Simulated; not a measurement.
Unnamed-code input:

Unnamed-code input:
```yaml
crystal:
  lattice:
    - [0.0, 2.725, 2.725]
    - [2.725, 0.0, 2.725]
    - [2.725, 2.725, 0.0]
  atoms:
    - { symbol: La, position: [0.0, 0.0, 0.0] }
    - { symbol: B, position: [0.5, 0.5, 0.5] }
kpoints:
  mp_grid: { grid: [8, 8, 8] }
basis: { xc_grid: 2 }
hamiltonian:
  xc: pbe
  pseudopotentials: { paw: { folder: ./paw }, kind: paw }
scf:
  occupations: { method: gaussian, width: 0.05 }
relax:
  f_tol: 0.02
  max_steps: 150
  cell: {}
output: { eigenvalues: true }
```

Output (shortened):

```
Relaxation: its limit of steps is 150 (relax.max_steps)
Pseudopotentials: kind: paw
Pseudopotential: La, paw, valence charge 11
Pseudopotential: B, paw, valence charge 3
Functional definition: PBE
Crystal: 2 atoms, lattice volume = 40.470 Å³
Basis set: ecut = 420 eV, 749 PW (Γ), exchange–correlation on 54×54×54 points (8 copies of the dense FFT grid, shifted against one another)
Bands: 11, of which v1, the nominal top of the filled ones, is band 7 counted from 1 (6 counted from 0)
Symmetry: 48 space group operations
Space group: Fm-3m (ITA 225), of the structure as read, at distance tolerance 3.4e-5 Å
k-points: 29 of 512
Initial density: superposition of atomic densities (chi_scale 0.1, normalization cell, long waves kept (reshape's long-wave potential 0.00 eV rms))
Initial wavefunctions: pseudopotential atomic-orbital guess
Eigensolver: davidson
Functional: x = pbe(κ = 0.804, μ = 0.2195149727645171), c = pbe(β = 0.06672455060314922)
all-band conjugate gradients solve this SCF's bands
SCF 1 converged in 6 iterations: F = -6404.956579 eV  dr2 = 9.77e-8
relax step   1: F+E_penalty+E_count = -6404.95657893 eV  Δ(F+E_penalty+E_count) = +0.000e0 eV  max|allowed force component| = 0.0 eV/Å  Δτ_max = 0.0000 Å  P = +7.332 GPa  Ω = 40.470 Å³  (6 SCF iters, dr2 threshold 1.00e-7 eV, accepted)
density extrapolation: transplant  |δρ|_rms = 2.210e-2 e/Å³  SAD shift = 5.561e-2 e/Å³
Crystal: 2 atoms, lattice volume = 46.682 Å³
Basis set: ecut = 420 eV, 941 PW (Γ), exchange–correlation on 54×54×54 points (8 copies of the dense FFT grid, shifted against one another)
Initial density: handed on by an earlier stage of this run
Initial wavefunctions: those handed on with the density
SCF 2 converged in 6 iterations: F = -6405.054972 eV  dr2 = 1.22e-7
relax step   2: F+E_penalty+E_count = -6405.05497206 eV  Δ(F+E_penalty+E_count) = -9.839e-2 eV  max|allowed force component| = 0.0 eV/Å  Δτ_max = 0.0000 Å  P = -1.382 GPa  Ω = 46.682 Å³  energy of the carried Pulay correction = -1.308e-3 eV  (6 SCF iters, dr2 …
density extrapolation: transplant  |δρ|_rms = 1.850e-2 e/Å³  SAD shift = 8.951e-3 e/Å³
Crystal: 2 atoms, lattice volume = 45.573 Å³
Basis set: ecut = 420 eV, 893 PW (Γ), exchange–correlation on 54×54×54 points (8 copies of the dense FFT grid, shifted against one another)
SCF 3 converged in 5 iterations: F = -6405.060471 eV  dr2 = 3.72e-8
relax step   3: F+E_penalty+E_count = -6405.06047055 eV  Δ(F+E_penalty+E_count) = -5.498e-3 eV  max|allowed force component| = 0.0 eV/Å  Δτ_max = 0.0000 Å  P = -0.122 GPa  Ω = 45.573 Å³  energy of the carried Pulay correction = -1.089e-3 eV  (5 SCF iters, dr2 …
density extrapolation: transplant  |δρ|_rms = 1.910e-2 e/Å³  SAD shift = 8.627e-4 e/Å³
Crystal: 2 atoms, lattice volume = 45.469 Å³
SCF 4 converged in 4 iterations: F = -6405.060530 eV  dr2 = 3.15e-8
relax step   4: F+E_penalty+E_count = -6405.06053047 eV  Δ(F+E_penalty+E_count) = -5.992e-5 eV  max|allowed force component| = 0.0 eV/Å  Δτ_max = 0.0000 Å  P = +0.003 GPa  Ω = 45.469 Å³  energy of the carried Pulay correction = -1.068e-3 eV  (4 SCF iters, dr2 …
Crystal: 2 atoms, lattice volume = 45.469 Å³
Initial wavefunctions: pseudopotential atomic-orbital guess (no wavefunctions were taken with the density)
SCF 5 converged in 6 iterations: F = -6405.062325 eV  dr2 = 1.84e-12
relax step   5: F+E_penalty+E_count = -6405.06232477 eV  Δ(F+E_penalty+E_count) = -1.794e-3 eV  max|allowed force component| = 0.0 eV/Å  Δτ_max = 0.0000 Å  P = +0.056 GPa  Ω = 45.469 Å³  stress off target by 5.62e-2 GPa  SCF on the basis re-selected at this …
density extrapolation: transplant  |δρ|_rms = 1.917e-2 e/Å³  SAD shift = 3.898e-4 e/Å³
Crystal: 2 atoms, lattice volume = 45.516 Å³
SCF 6 converged in 4 iterations: F = -6405.062324 eV  dr2 = 2.52e-9
relax step   6: F+E_penalty+E_count = -6405.06232368 eV  Δ(F+E_penalty+E_count) = +1.092e-6 eV  max|allowed force component| = 0.0 eV/Å  Δτ_max = 0.0000 Å  P = +0.000 GPa  Ω = 45.516 Å³  energy of the carried Pulay correction = -9.424e-6 eV  (4 SCF iters, dr2 …
Crystal: 2 atoms, lattice volume = 45.516 Å³
SCF 7 converged in 4 iterations: F = -6405.062334 eV  dr2 = 6.39e-12
relax step   7: F+E_penalty+E_count = -6405.06233443 eV  Δ(F+E_penalty+E_count) = -1.075e-5 eV  max|allowed force component| = 0.0 eV/Å  Δτ_max = 0.0000 Å  P = +0.000 GPa  Ω = 45.516 Å³  stress off target by 4.67e-4 GPa  SCF on the basis re-selected at this …
SCF converged after 4 iterations
Stability not checked: this state was not tested for a lower state beside it, because too few of the mixer's solves of this state at the end of the SCF gave a …
Free energy (F): -6405.062334 eV
Harris-Foulkes:  -6405.062334 eV  (|F-HF|=8.19e-12)
Internal energy: -6405.052938 eV  (E = F + TS)
E sigma→0 (E₀):  -6405.057636 eV
Entropy (-TS):   -0.009396 eV (-4.698 meV/atom)
Fermi energy:    9.481824 eV
--- Per-component energies (eV) ---
  E_band       = -35.617113
  E_kinetic    = 227.965551
  E_local      = -323.247748  (includes V_loc(G=0)·N_el)
  E_nonlocal   = 97.243871
  E_hartree    = 108.888923
  E_xc         = -173.382286
  E_vxc        = -180.574699  (∫ρ·V_xc dr)
  E_paw        = -5494.002149  (= ΣΔE_a)
  E_vpaw       = -74.781931  (= ΣTr[D̂ρ^β])
  E_aug_tail   = 0.000003  (compensation charges beyond the density's cutoff)
  E_ewald      = -848.519102
  E_smearing   = -0.009396  (= −TS)
  E_closure    = 0.000000  (closes the sum)
  Σ components = -6405.062334   (vs F -6405.062334, Δ=0.00e0)
--- Forces (eV/Å), atoms counted from 1 ---
  atom   1  La     0.00000000     0.00000000     0.00000000
  atom   2  B      0.00000000     0.00000000     0.00000000
  max |Σ_I F_I| component: 0.0 eV/Å
--- Stress (GPa, compression-positive) ---
        0.000467       0.000000       0.000000
        0.000000       0.000467       0.000000
        0.000000       0.000000       0.000467
  P = ⅓ Tr σ = 0.0005 GPa (0.005 kbar)
  The stress holds the Pulay correction. Without it, at fixed plane waves, as pw.x and ABINIT print it: P = -0.0314 GPa
  The stress includes an estimate of the error left by incomplete SCF convergence (largest component  0.0000 GPa; it does not cover the PAW one-centre terms).
--- Band table (eV; the first three rows and the last of 29) ---
  k-point 0: bands = ["-22.2007", "-5.5439", "-5.5439", "-5.5439", "3.1011", "10.5980", "10.5980", "10.5980", "11.6519", "11.6519", "11.6519"]
  k-point 1: bands = ["-22.1865", "-5.7040", "-5.5568", "-5.5568", "3.4086", "9.9486", "10.1605", "10.1605", "11.4891", "11.8381", "11.8381"]
  k-point 2: bands = ["-22.1519", "-6.0622", "-5.5876", "-5.5876", "4.1765", "8.7624", "9.4161", "9.4161", "11.5629", "12.1341", "12.1341"]
  k-point 28: bands = ["-22.0696", "-6.1271", "-6.1271", "-5.9015", "4.3604", "8.8292", "9.5695", "9.5695", "11.9289", "11.9289", "12.5131"]
  band table: 11 of 11 bands, residual norms ≤ 1.0e-3 eV
--- Relaxed structure (5 steps of the walk, 5 accepted, 2 SCFs on fresh bases) ---
  F+E_penalty+E_count = -6405.06233443 eV   max|allowed force component| = 0.0 eV/Å   (the final SCF, on the basis selected at the relaxed cell)
to start a new deck from the relaxed geometry:
  cell:  # Å, volume = 45.5157 Å³
    - [0.0, 2.8338510897316658, 2.833851089731666]
    - [2.833851089731666, 0.0, 2.833851089731666]
    - [2.833851089731666, 2.8338510897316658, 0.0]
  atoms:
    - { symbol: La, position: [0.0, 0.0, 0.0] }
    - { symbol: B, position: [0.5, 0.5, 0.5] }
```

Cost: around 11 core-seconds (rough) on shared cores.

The start of the workflow was typed in or built on a structure type; neither database checked (COD, Materials Project) lists it. Its standing as an ambient phase is unchecked. The PBE relaxation kept the symmetry of its start; its stability against distortions is not shown here. The cell is hypothetical: its formation energy is positive at this level, so it is unstable against the elements and at best metastable. The run was not spin-polarized, so a magnetic state was not tried. Scalar-relativistic: spin–orbit coupling is off unless named, which matters more the heavier the elements.

Potentials: the earlier of the program's two PAW sets.

The unnamed code is a plane-wave DFT program.
